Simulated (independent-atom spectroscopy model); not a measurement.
**X-ray reflectivity of Si₃N₄ / SiO₂ / InP**

Calculated: specular X-ray reflectivity by Parratt recursion with Névot-Croce roughness and Henke factors; no beam divergence or background; θ is the grazing angle of incidence, not 2θ. Photon energy 8047.8 eV; layers from the top.

```tsv
layer	density (g/cm³)	thickness (nm)	roughness of its top (nm)
Si₃N₄	2.91	8.23	0.93
SiO₂	2	18	0.4
InP	4.81	substrate	0.94
```

(θ (°), log₁₀ R): (0.090, -0.01), (0.130, -0.01), (0.170, -0.01), (0.210, -0.03), (0.250, -0.50), (0.290, -0.19), (0.330, -1.97), (0.370, -1.28), (0.410, -1.26), (0.450, -1.85), (0.490, -4.46), (0.530, -2.39), (0.570, -2.45), (0.610, -3.42), (0.650, -3.26), (0.690, -2.77), (0.730, -2.93), (0.770, -3.73), (0.810, -3.61), (0.850, -3.18), (0.890, -3.26), (0.930, -3.79), (0.970, -5.06), (1.010, -4.27), (1.050, -4.22), (1.090, -4.81), (1.130, -5.04), (1.170, -4.53), (1.210, -4.60), (1.250, -5.14), (1.290, -5.07), (1.330, -4.65), (1.370, -4.62), (1.410, -4.89), (1.450, -5.45), (1.490, -5.76), (1.530, -5.60), (1.570, -5.69), (1.610, -5.89), (1.650, -6.00)

The reflectivity stays below one half from 0.33° on. Away from its ends the grid shows 9 minima deeper than 0.02 in log₁₀ R, and log₁₀ R is -6.0 at 1.65°.
